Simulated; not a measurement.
# LaHg2: reading a single point

```xyz
3
Lattice="2.4777 4.2915 0.0000 -2.4777 4.2915 0.0000 0.0000 0.0000 3.6381" Properties=species:S:1:pos:R:3 pbc="T T T"
La    0.0000    0.0000    0.0000
Hg   -0.0002    2.8611    1.8190
Hg   -0.0002    5.7219    1.8190
```

Single point with r2SCAN, no spin polarisation. Cutoff 500 eV, PAW datasets, 8×8×9 Γ-centred k mesh, gaussian filling (width 0.0526 eV).

**Contacts.** Hg–Hg at 2.86 Å: least valence density 0.31 e/Å³ and ELF 0.26 there. La–Hg at 3.39 Å: least valence density 0.13 e/Å³ and ELF 0.11 there. La–La at 3.64 Å: least valence density 0.08 e/Å³ and ELF 0.06 there. Both are smooth PAW fields, read partly inside the augmentation spheres.
**Formation energy.** -0.58 eV an atom against the elements' usual phases (free molecules for gases, crystals otherwise, with no correction for O₂ or N₂), so it is bound against them; other compounds may still compete. Relaxing would lower it.
**At the Fermi level.** It is a metal, with about 2.3 states/eV a cell as the mean within 0.25 eV of the Fermi level.
**Stress.** The pressure is 2.3 GPa (compression positive), so with the atoms held at these fractions the cell would first expand. The principal stresses 1.4, 2.7, 2.7 GPa differ, so its shape would change too.

Origin: a database entry at a rescaled volume. Caveats: f levels without a U or exact exchange are poorly placed.

The run behind this (3 atoms in its input) took 17 s of wall time on one thread (processor not recorded). The program was a development build.
